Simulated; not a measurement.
An unnamed-code run. Input:

Unnamed-code input:
```yaml
crystal:
  lattice:
    - [2.3221138353, 1.3406730479, 3.8028735848]
    - [-2.3221138353, 1.3406730479, 3.8028735848]
    - [0.0, -2.6813460958, 3.8028735848]
  atoms:
    - { symbol: Pb, position: [0.2464998285, 0.2464998285, 0.2464998285] }
    - { symbol: Te, position: [0.7535001715, 0.7535001715, 0.7535001715] }
kpoints:
  mp_grid: { grid: [7, 7, 7] }
basis: { xc_grid: 2 }
hamiltonian:
  xc: pbe
  pseudopotentials: { kind: paw }
scf:
  occupations: { method: gaussian, width: 0.01 }
relax:
  f_tol: 0.01
  max_steps: 60
  cell: { stress_tol: 0.004 }
output: { eigenvalues: true }
```

Output (shortened):

```
Relaxation: its limit of steps is 60 (relax.max_steps)
Pseudopotentials: kind: paw
Pseudopotential: Pb, paw, valence charge 14
Pseudopotential: Te, paw, valence charge 16
Functional definition: PBE
Crystal: 2 atoms, lattice volume = 71.035 Å³
Basis set: ecut = 420 eV, 1411 PW (Γ), exchange–correlation on 64×64×64 points (8 copies of the dense FFT grid, shifted against one another)
Bands: 19, of which v1, the nominal top of the filled ones, is band 15 counted from 1 (14 counted from 0)
Symmetry: 6 space group operations
Space group: R3m (ITA 160), of the structure as read, at distance tolerance 4.1e-5 Å
k-points: 44 of 343 (time reversal used)
Initial wavefunctions: pseudopotential atomic-orbital guess
Eigensolver: davidson
Functional: x = pbe(κ = 0.804, μ = 0.2195149727645171), c = pbe(β = 0.06672455060314922)
all-band conjugate gradients solve this SCF's bands
SCF 1 converged in 6 iterations: F = -18887.186707 eV  dr2 = 3.64e-8
relax step   1: F+E_penalty+E_count = -18887.18670727 eV  Δ(F+E_penalty+E_count) = +0.000e0 eV  max|allowed force component| = 1.007e-2 eV/Å  Δτ_max = 0.0000 Å  P = -0.030 GPa  Ω = 71.035 Å³  (6 SCF iters, dr2 threshold 1.00e-7 eV, accepted)
density extrapolation: transplant  |δρ|_rms = 1.313e-2 e/Å³  SAD shift = 4.142e-3 e/Å³
Crystal: 2 atoms, lattice volume = 70.967 Å³
Initial density: handed on by an earlier stage of this run
Initial wavefunctions: those handed on with the density
SCF 2 converged in 4 iterations: F = -18887.186758 eV  dr2 = 5.62e-9
relax step   2: F+E_penalty+E_count = -18887.18675826 eV  Δ(F+E_penalty+E_count) = -5.099e-5 eV  max|allowed force component| = 1.007e-2 eV/Å  Δτ_max = 0.0017 Å  P = +0.000 GPa  Ω = 70.967 Å³  energy of the carried Pulay correction = +8.888e-6 eV  (4 SCF …
density extrapolation: transplant  |δρ|_rms = 1.313e-2 e/Å³  SAD shift = 3.054e-2 e/Å³
Crystal: 2 atoms, lattice volume = 70.801 Å³
SCF 3 converged in 6 iterations: F = -18887.186963 eV  dr2 = 2.75e-10
relax step   3: F+E_penalty+E_count = -18887.18696274 eV  Δ(F+E_penalty+E_count) = -2.045e-4 eV  max|allowed force component| = 6.711e-3 eV/Å  Δτ_max = 0.0126 Å  P = +0.058 GPa  Ω = 70.801 Å³  energy of the carried Pulay correction = +3.098e-5 eV  (6 SCF …
density extrapolation: transplant  |δρ|_rms = 1.312e-2 e/Å³  SAD shift = 4.300e-2 e/Å³
Crystal: 2 atoms, lattice volume = 70.891 Å³
SCF 4 converged in 6 iterations: F = -18887.187093 eV  dr2 = 1.08e-9
relax step   4: F+E_penalty+E_count = -18887.18709299 eV  Δ(F+E_penalty+E_count) = -1.303e-4 eV  max|allowed force component| = 1.407e-3 eV/Å  Δτ_max = 0.0178 Å  P = -0.016 GPa  Ω = 70.891 Å³  energy of the carried Pulay correction = +1.898e-5 eV  (6 SCF …
density extrapolation: transplant  |δρ|_rms = 1.311e-2 e/Å³  SAD shift = 1.206e-2 e/Å³
Crystal: 2 atoms, lattice volume = 70.860 Å³
SCF 5 converged in 5 iterations: F = -18887.187114 eV  dr2 = 2.58e-9
relax step   5: F+E_penalty+E_count = -18887.18711351 eV  Δ(F+E_penalty+E_count) = -2.051e-5 eV  max|allowed force component| = 5.535e-4 eV/Å  Δτ_max = 0.0050 Å  P = -0.001 GPa  Ω = 70.860 Å³  energy of the carried Pulay correction = +2.312e-5 eV  (5 SCF …
density extrapolation: transplant  |δρ|_rms = 1.311e-2 e/Å³  SAD shift = 6.475e-3 e/Å³
Crystal: 2 atoms, lattice volume = 70.854 Å³
SCF 6 converged in 8 iterations: F = -18887.187116 eV  dr2 = 2.72e-14
relax step   6: F+E_penalty+E_count = -18887.18711587 eV  Δ(F+E_penalty+E_count) = -2.364e-6 eV  max|allowed force component| = 2.992e-5 eV/Å  Δτ_max = 0.0027 Å  P = +0.002 GPa  Ω = 70.854 Å³  energy of the carried Pulay correction = +2.385e-5 eV  (8 SCF iters, accepted)
Crystal: 2 atoms, lattice volume = 70.854 Å³
Initial wavefunctions: pseudopotential atomic-orbital guess (no wavefunctions were taken with the density)
SCF 7 converged in 7 iterations: F = -18887.187091 eV  dr2 = 3.28e-14
relax step   7: F+E_penalty+E_count = -18887.18709077 eV  Δ(F+E_penalty+E_count) = +2.510e-5 eV  max|allowed force component| = 2.996e-5 eV/Å  Δτ_max = 0.0000 Å  P = +0.002 GPa  Ω = 70.854 Å³  stress off target by 3.09e-3 GPa  SCF on the basis re-selected at …
SCF converged after 7 iterations
Stability not checked: this state was not tested for a lower state beside it, because too few of the mixer's solves of this state at the end of the SCF gave a …
Free energy (F): -18887.187091 eV
Harris-Foulkes:  -18887.187091 eV  (|F-HF|=0.00e0)
Internal energy: -18887.187091 eV  (E = F + TS)
E sigma→0 (E₀):  -18887.187091 eV
Fermi energy:    8.378354 eV
--- Per-component energies (eV) ---
  E_band       = -334.886557
  E_kinetic    = 467.036913
  E_local      = -2458.715607  (includes V_loc(G=0)·N_el)
  E_nonlocal   = 39.732079
  E_hartree    = 1282.752967
  E_xc         = -344.959189
  E_vxc        = -236.283844  (∫ρ·V_xc dr)
  E_paw        = -15066.431230  (= ΣΔE_a)
  E_vpaw       = -712.161878  (= ΣTr[D̂ρ^β])
  E_aug_tail   = -0.000159  (compensation charges beyond the density's cutoff)
  E_ewald      = -2806.602865
  E_smearing   =  0.000000  (= −TS)
  E_closure    = 0.000000  (closes the sum)
  Σ components = -18887.187091   (vs F -18887.187091, Δ=0.00e0)
--- Forces (eV/Å), atoms counted from 1 ---
  atom   1  Pb     0.00000000     0.00000000     0.00002996
  atom   2  Te     0.00000000     0.00000000    -0.00002996
  max |Σ_I F_I| component: 2.05e-9 eV/Å
--- Stress (GPa, compression-positive) ---
        0.000890       0.000000       0.000000
        0.000000       0.000890       0.000000
        0.000000       0.000000       0.003094
  P = ⅓ Tr σ = 0.0016 GPa (0.016 kbar)
  The stress holds the Pulay correction. Without it, at fixed plane waves, as pw.x and ABINIT print it: P = -0.0196 GPa
  The stress includes an estimate of the error left by incomplete SCF convergence (largest component 0.0000 GPa).
--- Band table (eV; the first three rows and the last of 44) ---
  k-point 0: bands = ["-28.0462", "-28.0462", "-28.0418", "-28.0418", "-28.0418", "-8.7195", "-8.7195", "-8.7144", "-8.7143", "-8.7143", "-3.6902", "2.2264", "6.7685", "6.7685", "6.7691", "11.9555", "11.9557", "11.9557", "13.8632"]
  k-point 1: bands = ["-28.0462", "-28.0462", "-28.0418", "-28.0418", "-28.0417", "-8.7215", "-8.7215", "-8.7139", "-8.7120", "-8.7120", "-3.5282", "1.7547", "6.8177", "6.8182", "7.0129", "11.0551", "11.2725", "11.2726", "13.7041"]
  k-point 2: bands = ["-28.0461", "-28.0461", "-28.0417", "-28.0416", "-28.0416", "-8.7269", "-8.7269", "-8.7129", "-8.7059", "-8.7059", "-3.0734", "0.7277", "6.9681", "6.9685", "7.4515", "9.7940", "10.1801", "10.1802", "14.2121"]
  k-point 43: bands = ["-28.0461", "-28.0460", "-28.0416", "-28.0415", "-28.0414", "-8.7364", "-8.7293", "-8.7105", "-8.7022", "-8.7001", "-2.3206", "-0.2720", "5.8816", "6.8493", "7.2222", "9.5765", "9.8389", "11.0987", "15.4129"]
  band table: 19 of 19 bands, residual norms ≤ 1.0e-3 eV
--- Relaxed structure (6 steps of the walk, 6 accepted, 1 SCFs on fresh bases) ---
  F+E_penalty+E_count = -18887.18709077 eV   max|allowed force component| = 2.996e-5 eV/Å   (the final SCF, on the basis selected at the relaxed cell)
to start a new deck from the relaxed geometry:
  cell:  # Å, volume = 70.8543 Å³
    - [2.322425026319913, 1.3408527141185254, 3.792209694635912]
    - [-2.322425026319913, 1.3408527141185254, 3.792209694635912]
    - [0.0, -2.681705428237051, 3.792209694635912]
  atoms:
    - { symbol: Pb, position: [0.2499868618758432, 0.2499868618758432, 0.24998686187584324] }
    - { symbol: Te, position: [0.7500131381241569, 0.7500131381241569, 0.7500131381241569] }
```

Cost: around 40 core-seconds (rough) on shared cores.

The cell was relaxed with PBE under the symmetry of its start, a distorted rock salt (R3m), and ended as undistorted rock salt (Fm-3m). Spin–orbit coupling is left out wherever it is not named.

Potentials: the later of the program's two PAW sets.

The unnamed code is a plane-wave DFT program.
